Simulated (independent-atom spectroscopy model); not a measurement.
# X-ray reflectivity of CaF₂ / PbS / Sn / Si

Simulated: specular X-ray reflectivity by Parratt recursion with Névot-Croce roughness and Henke factors; no beam divergence or background; θ is the grazing angle of incidence, not 2θ. Photon energy 6930.3 eV; layers from the top.

| layer | density (g/cm³) | thickness (nm) | roughness of its top (nm) |
| --- | --- | --- | --- |
| CaF₂ | 2.9 | 2.53 | 0.28 |
| PbS | 7.52 | 44.7 | 0.24 |
| Sn | 6.74 | 11.5 | 0.78 |
| Si | 2.33 | substrate | 0.49 |

| θ (°) | log₁₀ R |
| --- | --- |
| 0.07 | -0.01 |
| 0.09 | -0.02 |
| 0.11 | -0.02 |
| 0.13 | -0.03 |
| 0.15 | -0.03 |
| 0.17 | -0.04 |
| 0.19 | -0.04 |
| 0.21 | -0.05 |
| 0.23 | -0.06 |
| 0.25 | -0.07 |
| 0.27 | -0.08 |
| 0.29 | -0.09 |
| 0.31 | -0.10 |
| 0.33 | -0.12 |
| 0.35 | -0.15 |
| 0.37 | -0.19 |
| 0.39 | -0.27 |
| 0.41 | -0.41 |
| 0.43 | -0.61 |
| 0.45 | -0.82 |
| 0.47 | -0.99 |
| 0.49 | -1.18 |
| 0.51 | -1.26 |
| 0.53 | -1.45 |
| 0.55 | -1.61 |
| 0.57 | -1.58 |
| 0.59 | -1.79 |
| 0.61 | -2.05 |
| 0.63 | -1.91 |
| 0.65 | -1.98 |
| 0.67 | -2.38 |
| 0.69 | -2.38 |
| 0.71 | -2.22 |
| 0.73 | -2.45 |
| 0.75 | -2.89 |
| 0.77 | -2.65 |
| 0.79 | -2.58 |
| 0.81 | -2.97 |
| 0.83 | -3.39 |
| 0.85 | -2.94 |
| 0.87 | -2.92 |
| 0.89 | -3.47 |
| 0.91 | -4.08 |
| 0.93 | -3.27 |
| 0.95 | -3.22 |
| 0.97 | -3.71 |
| 0.99 | -5.27 |
| 1.01 | -3.75 |
| 1.03 | -3.56 |
| 1.05 | -3.79 |
| 1.07 | -4.36 |
| 1.09 | -4.43 |
| 1.11 | -4.04 |
| 1.13 | -3.89 |
| 1.15 | -4.00 |
| 1.17 | -4.65 |
| 1.19 | -4.74 |
| 1.21 | -3.95 |
| 1.23 | -3.82 |
| 1.25 | -4.23 |

The reflectivity stays below one half from 0.41° on. Away from its ends the grid shows 9 minima deeper than 0.02 in log₁₀ R, and log₁₀ R is -4.2 at 1.25°.
